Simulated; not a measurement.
Bi$_{2}$Te$_{3}$ (Bi2Te3 type, space group R-3m)

```
Bi2Te3
1.0
    2.15783     1.24582     9.87406
   -2.15783     1.24582     9.87406
    0.00000    -2.49164     9.87406
Bi Te
2 3
Direct
  0.40072   0.40072   0.40072
  0.59928   0.59928   0.59928
  0.00000   0.00000   0.00000
  0.20741   0.20741   0.20741
  0.79259   0.79259   0.79259
```

In this cell atom 1 (Bi, nearest neighbour Te at 3.036 Å; its periodic images, 4.32 Å or more away, move with it) is moved by s along Cartesian [110], unit vector (0.707, 0.707, 0.000); all other atoms and the cell stay fixed.

All values below come from PBEsol-D3(BJ) (plane waves to 420 eV, PAW, scalar-relativistic). k mesh 7×7×7 (Γ-centred), Fermi-Dirac smearing 0.05 eV. Energies are smeared free energies. Bi2Te3 was relaxed with its symmetry unable to fall. Spin-orbit coupling is left out, though Bi and Te are heavy. The PAW data are the program's earlier set. ΔE is measured from the undisplaced structure.

**Question.** Give the computed ΔE (meV/cell) at s (Å) = -0.610, -0.488, -0.366, -0.244, 0.122, 0.366, 0.488, 0.610.

**Answer.** 
```json
[
 {"s (Å)": "-0.610", "ΔE (meV/cell)": "777"},
 {"s (Å)": "-0.488", "ΔE (meV/cell)": "465"},
 {"s (Å)": "-0.366", "ΔE (meV/cell)": "245"},
 {"s (Å)": "-0.244", "ΔE (meV/cell)": "103"},
 {"s (Å)": "0.122", "ΔE (meV/cell)": "23"},
 {"s (Å)": "0.366", "ΔE (meV/cell)": "212"},
 {"s (Å)": "0.488", "ΔE (meV/cell)": "388"},
 {"s (Å)": "0.610", "ΔE (meV/cell)": "631"}
]
```

(For displaced atoms, the force is minus the slope of the energy, and its curvature is a force constant, which sets phonon frequencies.)
